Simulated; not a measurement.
### Question
Mn$_{3}$SiN (anti-perovskite, space group No. 221) is relaxed with PBEsol (plane waves, PAW). What lattice parameters of the conventional cell result?

### Answer
a = 3.678 Å.

These are the values of the symmetrised cell.

### Question
Is it a metal or does it have a gap at this level?

### Answer
No gap at this level.

Space group Pm-3m (anti-perovskite). The start of the workflow was typed in or built on a structure type; neither database checked (COD, Materials Project) lists it. Whether it is the stable phase at ambient conditions was not checked. The PBEsol relaxation kept the symmetry of its start; its stability against distortions is not shown here. Magnetic state: ferromagnetic, chosen from 4 collinear starts compared on coarse meshes (ties went to the first, and starts can fall back to one state), not a proven ground state. The volume moved by -19 % from the start of the relaxation. No Hubbard U is applied.

Potentials: the earlier of the program's two PAW sets. The files were generated under PBE; for other functionals the program regenerates the frozen cores, and for LDA and PBEsol the local potential too.
